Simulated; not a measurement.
# Calculated with an electronic-structure code: Pa, settings compared

Input:

```yaml
crystal:
  lattice:
    - [0.0, 2.353624, 2.353624]
    - [2.353624, 0.0, 2.353624]
    - [2.353624, 2.353624, 0.0]
  atoms:
    - { symbol: Pa, position: [0.0, 0.0, 0.0] }
  symmetry: { tolerance: 0.0003 }
kpoints:
  mp_grid: { grid: [7, 7, 7], shift: [0, 0, 0] }
magnetization:
  spin_polarized: false
scf:
  occupations: { method: fermi_dirac }
hamiltonian:
  pseudopotentials: { kind: paw }
  xc: r2scan
basis:
  ecutwfc: 500
output:
  forces: true
  stress: true
  eigenvalues: true
```

Run with:

```bash
dft run input.yaml --threads 1 --pin off --max-ram 2560MiB --backend cpu --events-out ev --progress --plain --runs-dir out
```

Origin of the cell: a known structure type with other elements, at an estimated volume, so it need not be a known compound.

The smearing width isn't typed, so it takes its default of 0.1 eV.

Output of this run (shortened):

```
SCF iter   1: F=—  HF=-13657.956320 eV  Δρ=5.54e-2  dr2=1.03e0  dr2_τ=1.14e-2
SCF iter   2: F=—  HF=-13657.618631 eV  Δρ=3.13e-2  dr2=3.32e-1  dr2_τ=7.89e-3  defer=2
SCF iter   3: F=—  HF=-13657.498079 eV  Δρ=2.24e-3  dr2=6.94e-4  dr2_τ=7.51e-5  defer=2
SCF iter   4: F=—  HF=-13657.505961 eV  Δρ=5.45e-3  dr2=3.32e-3  dr2_τ=5.07e-4
SCF iter   5: F=—  HF=-13657.503525 eV  Δρ=1.45e-3  dr2=2.01e-4  dr2_τ=1.59e-5
SCF iter   6: F=—  HF=-13657.503246 eV  Δρ=1.29e-3  dr2=4.90e-4  dr2_τ=4.64e-6
SCF iter   7: F=—  HF=-13657.500472 eV  Δρ=4.31e-4  dr2=1.41e-5  dr2_τ=6.12e-6
SCF iter   8: F=—  HF=-13657.500579 eV  Δρ=7.14e-4  dr2=1.51e-4  dr2_τ=1.44e-6
SCF iter   9: F=—  HF=-13657.499484 eV  Δρ=9.30e-5  dr2=8.60e-7  dr2_τ=1.50e-7
SCF iter  10: F=—  HF=-13657.499433 eV  Δρ=5.82e-6  dr2=6.93e-9  dr2_τ=9.58e-11
SCF iter  11: F=-13657.499433 eV  HF=-13657.499433 eV  Δρ=2.24e-6  dr2=1.48e-9  dr2_τ=1.89e-11
SCF 1 converged in 11 iterations: F = -13657.499433 eV  dr2 = 1.48e-9
SCF converged after 11 iterations
Free energy (F): -13657.499433 eV
Harris-Foulkes:  -13657.499433 eV  (|F-HF|=1.03e-9)
Internal energy: -13657.415786 eV  (E = F + TS)
E sigma→0 (E₀):  -13657.457609 eV
Entropy (-TS):   -0.083646 eV (-83.646 meV/atom)
Fermi energy:    19.620567 eV
--- Per-component energies (eV) ---
  E_band       = 44.706329
  E_kinetic    = 249.702399
  E_local      = -301.300380  (includes V_loc(G=0)·N_el)
  E_nonlocal   = 187.721290
  E_hartree    = 96.131001
  E_xc         = -220.225538
  E_vxc        = -195.314847  (∫ρ·V_xc dr)
  E_paw        = -12484.506831  (= ΣΔE_a)
  E_vpaw       = -98.805362  (= ΣTr[D̂ρ^β])
  E_aug_tail   = 0.000002  (compensation charges beyond the density's cutoff)
  E_vtau       = 10.440466  (kinetic-family band-sum trace: ∫τ·v_τ [+ j·A + Jᵃ·Aᵃ] dr)
  E_ewald      = -1185.134674
  E_core_change = 0.196945  (= ΣΔE_core)
  E_smearing   = -0.083646  (= −TS)
  Σ components = -13657.499433   (vs F -13657.499433, Δ=0.00e0)
--- Forces (eV/Å), atoms counted from 1 ---
  atom   1  Pa     0.000000     0.000000     0.000000
  max |Σ_I F_I| component: 0.0 eV/Å
--- Stress (GPa, compression-positive) ---
       -3.041309      -0.000000      -0.000000
       -0.000000      -3.041309      -0.000000
       -0.000000       0.000000      -3.041309
  P = ⅓ Tr σ = -3.0413 GPa (-30.413 kbar)
```

The same input was run again with these changes:

1. `hamiltonian.hubbard` default → { sites: [{ species: Pa, l: f, u_eff: 8.0 }], double_counting: fll }
2. `scf.lower_state_search` default → standard; `kpoints.mp_grid.grid` [7, 7, 7] → [10, 10, 10]; `magnetization` { spin_polarized: false } → { spin_polarized: true } (starts: random); typed moments: Pa1 -1
3. `kpoints.mp_grid.shift` [0, 0, 0] → [0.5, 0.5, 0.5]
4. `basis.xc_grid` default → 3

```
 run        end  SCF iterations  P (GPa)  max force component (eV/Å)  moment (μB)  ΔE(σ→0) (meV/atom)
base  converged              11    -3.04                       0.000            –                   0
   1  converged              10    21.40                       0.000            –                   –
   2  converged              15    -3.20                       0.000         0.00              -56.99
   3  converged              12    -3.11                       0.000            –              -68.16
   4  converged              11    -3.04                       0.000            –                0.00
```

Energies are compared only where functional, datasets, charge and starting cell are the same.

Caveats of the base run: no moments, though an odd count or open d shells may carry them; no spin-orbit coupling, though heavy elements are present; the k mesh is coarse if the cell is a metal.

Run 2: a starting moment was lost; typed moments were cut to what the open shells hold.
Run 3: the k mesh keeps only part of the crystal's symmetry.

Time of the base run: 3.4 s on 1 thread of Intel(R) Xeon(R) Platinum 8488C (Sapphire Rapids), on a shared host, peak memory 0.39 GiB, from the program's own first density.
